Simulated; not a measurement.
The relaxed structure here is a generated cell of W: the first start was made by a random draw of sites in a space group, and the end was not matched to a known phase here, so it may be hypothetical. Known forms of W include space group No. 229.

A relaxed structure of W. These are r2SCAN (plane waves to 500 eV, PAW, scalar-relativistic) values and carry that method's errors.

```cif
data_W4
_chemical_formula_sum 'W4'
_space_group_name_H-M_alt 'P 1'
_space_group_IT_number 1
_cell_length_a 4.33030
_cell_length_b 4.33030
_cell_length_c 4.93838
_cell_angle_alpha 90.000
_cell_angle_beta 90.000
_cell_angle_gamma 120.000
loop_
_space_group_symop_operation_xyz
  'x, y, z'
loop_
_atom_site_label
_atom_site_type_symbol
_atom_site_fract_x
_atom_site_fract_y
_atom_site_fract_z
_atom_site_occupancy
W1 W 0.33333 0.66667 0.25000 1
W2 W 0.66667 0.33333 0.75000 1
W3 W 0.00000 0.00000 0.25000 1
W4 W 0.00000 0.00000 0.75000 1
```

**Question.** Find the space group and the Wyckoff positions (tolerance 0.01 Å).

**Answer.** Space group P6₃/mmc (No. 194); a = b = 4.330 Å, c = 4.938 Å, α = β = 90.00°, γ = 120.00°

```csv
atom,site,symmetry,x,y,z
W,2c,-6m2,0.3333,0.6667,0.2500
W,2b,-6m2,0.0000,0.0000,0.2500
```

**Question.** Give the shortest distances between elements (the closest pairs, up to four, under 3.6 Å).

**Answer.** W–W 2.47 Å.

The volume per atom is 20.05 Å³ and the band gap is zero (metallic). The density of states at the Fermi level is about 0.51 states/eV/atom (0.05 eV Fermi–Dirac broadening, 12×12×10 k-mesh).

No spin polarisation in the result.

The run could not lose the symmetry of its start, so the end can be a saddle point.

All atoms sit on sites fixed by symmetry, so only the cell could relax.
